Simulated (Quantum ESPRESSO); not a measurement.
pw.x input (Quantum ESPRESSO 7.5; PBE, PseudoDojo standard norm-conserving files, scalar-relativistic):

```
&CONTROL
  calculation = 'scf'
  pseudo_dir = './pseudo'
  outdir = './out'
  tprnfor = .true.
  tstress = .true.
/
&SYSTEM
  ibrav = 0
  nat = 3
  ntyp = 2
  ecutwfc = 82.3
  ecutrho = 329.2
  occupations = 'smearing'
  smearing = 'fd'
  degauss = 0.002
  nbnd = 21
/
&ELECTRONS
  conv_thr = 3e-10
/
ATOMIC_SPECIES
K 39.0983 K.upf
Te 127.6000 Te.upf
CELL_PARAMETERS angstrom
  0.000000000000   4.044611059000   4.044611059000
  4.044611059000   0.000000000000   4.044611059000
  4.044611059000   4.044611059000   0.000000000000
ATOMIC_POSITIONS crystal
K   0.750000000000   0.750000000000   0.750000000000
K   0.250000000000   0.250000000000   0.250000000000
Te   0.000000000000   0.000000000000   0.000000000000
K_POINTS automatic
6 6 6 0 0 0
```

End of the output:

```
     total energy              =    -330.01875362 Ry
     estimated scf accuracy    <       0.00000155 Ry
     total energy              =    -330.01875405 Ry
     estimated scf accuracy    <       0.00000002 Ry
     total energy              =    -330.01875408 Ry
     estimated scf accuracy    <          6.8E-09 Ry
[...]
     the Fermi energy is     4.5632 ev
!    total energy              =    -330.01875408 Ry
     estimated scf accuracy    <          1.5E-10 Ry
     smearing contrib. (-TS)   =      -0.00000000 Ry
     internal energy E=F+TS    =    -330.01875408 Ry
     The total energy is F=E-TS. E is the sum of the following terms:
     one-electron contribution =    -190.49496071 Ry
     hartree contribution      =     102.43017284 Ry
     xc contribution           =     -74.81704763 Ry
     ewald contribution        =    -167.13691859 Ry
     convergence has been achieved in   9 iterations
     Forces acting on atoms (cartesian axes, Ry/au):
     atom    1 type  1   force =     0.00000000    0.00000000    0.00000000
     atom    2 type  1   force =     0.00000000    0.00000000   -0.00000000
     atom    3 type  2   force =     0.00000000    0.00000000    0.00000000
     Total force =     0.000000     Total SCF correction =     0.000000
     Computing stress (Cartesian axis) and pressure
          total   stress  (Ry/bohr**3)                   (kbar)     P=        7.54
   0.00005127   0.00000000   0.00000000            7.54        0.00        0.00
   0.00000000   0.00005127   0.00000000            0.00        7.54        0.00
   0.00000000   0.00000000   0.00005127            0.00        0.00        7.54
```
In a gapped system the printed Fermi energy is only some level inside the gap.

Spin-orbit coupling is not included.

Geometry relaxed with PBEsol.
